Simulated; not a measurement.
The relaxed structure here is a generated cell of P2W: the first start was made by placing the elements on the sites of a structure type, and the end was not matched to a known phase here, so it may be hypothetical.

One stationary structure of P2W. Space group P-3 (No. 147), AFLOW prototype A2B_hP9_147_g_ad (B_b, as in ZnAg2). All values below come from PBEsol (plane waves to 420 eV, PAW, scalar-relativistic).

Space group P-3 (No. 147); a = b = 6.9414 Å, c = 3.0437 Å, α = β = 90.00°, γ = 120.00°

```
atom  site  symmetry       x       y       z
----  ----  --------  ------  ------  ------
W       1a      -3..  0.0000  0.0000  0.0000
W       2d       3..  0.3333  0.6667  0.2742
P       6g         1  0.3716  0.3198  0.2333
```

* **Volume per atom**: 14.11 Å³
* **Band gap**: zero (metallic)
* **Density of states at the Fermi level**: about 0.46 states/eV/atom (0.05 eV Fermi–Dirac broadening, 8×8×15 k-mesh)
* **Shortest distances**: P–W 2.50 Å; P–P 2.64 Å; W–W 3.04 Å
* **k-mesh**: 8×8×15

Band energies at high-symmetry points (eV from the Fermi level; labels of this space group; no spin-orbit coupling), from −5 eV up to 3.4 eV:

```json
[
 {"point": "Γ", "energies": "-4.01 -3.10 -3.06 -2.46 -2.46 -2.39 -2.39 -1.84 -1.84 -0.82 -0.82 -0.16 -0.12 -0.12 0.57 0.57 2.75 3.12 3.12"},
 {"point": "M", "energies": "-4.71 -3.92 -3.16 -2.50 -2.09 -2.03 -1.88 -1.82 -1.65 -1.37 -1.25 -0.41 -0.25 -0.13 0.54 0.74 1.04 2.16 2.95 2.99"},
 {"point": "K", "energies": "-4.36 -2.98 -2.53 -2.53 -1.73 -1.73 -1.73 -1.39 -1.29 -1.29 -0.27 -0.18 0.16 0.16 0.86 0.86 1.78 1.78"},
 {"point": "A", "energies": "-4.72 -4.60 -3.89 -3.89 -3.45 -3.45 -3.12 -2.98 -2.98 -1.53 -1.31 -1.31 -1.09 -0.64 -0.64 2.90 2.90"},
 {"point": "L", "energies": "-4.61 -4.01 -3.42 -2.79 -2.62 -2.54 -2.13 -1.93 -1.01 -0.99 -0.37 0.98 1.44 1.91 2.09 2.29 2.87"},
 {"point": "H", "energies": "-4.30 -4.30 -4.10 -3.57 -2.80 -2.80 -2.09 -2.09 -1.59 -1.21 -1.21 -1.10 1.50 1.50 2.20 2.79 2.79 2.80"},
 {"point": "H2", "energies": "-4.30 -4.30 -4.10 -3.57 -2.80 -2.80 -2.09 -2.09 -1.59 -1.21 -1.21 -1.10 1.50 1.50 2.20 2.79 2.79 2.80"}
]
```

No spin polarisation in the result.

The run could not lose the symmetry of its start, so the end can be a saddle point.
